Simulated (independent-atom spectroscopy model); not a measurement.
**X-ray reflectivity of La / Si**

Simulated: specular X-ray reflectivity by Parratt recursion with Névot-Croce roughness and Henke factors; no beam divergence or background; θ is the grazing angle of incidence, not 2θ. Photon energy 8047.8 eV; layers from the top.

```csv
layer,density (g/cm³),thickness (nm),roughness of its top (nm)
La,5.39,1.83,0.61
Si,2.33,substrate,0.61
```

```csv
θ (°),log₁₀ R
0.1,-0.04
0.15,-0.07
0.2,-0.13
0.25,-0.88
0.3,-1.34
0.35,-1.63
0.4,-1.84
0.45,-2.02
0.5,-2.17
0.55,-2.30
0.6,-2.43
0.65,-2.54
0.7,-2.65
0.75,-2.76
0.8,-2.86
0.85,-2.97
0.9,-3.07
0.95,-3.17
1,-3.27
1.05,-3.37
1.1,-3.48
1.15,-3.58
1.2,-3.69
1.25,-3.79
1.3,-3.90
1.35,-4.02
1.4,-4.13
1.45,-4.25
1.5,-4.37
1.55,-4.49
1.6,-4.62
1.65,-4.75
1.7,-4.88
1.75,-5.02
1.8,-5.16
1.85,-5.31
1.9,-5.46
1.95,-5.61
2,-5.77
2.05,-5.94
2.1,-6.11
2.15,-6.28
2.2,-6.46
2.25,-6.65
2.3,-6.83
2.35,-7.01
2.4,-7.17
2.45,-7.32
2.5,-7.45
2.55,-7.55
```

The reflectivity stays below one half from 0.25° on. Away from its ends the grid shows no minima deeper than 0.02 in log₁₀ R, and log₁₀ R is -7.6 at 2.55°.
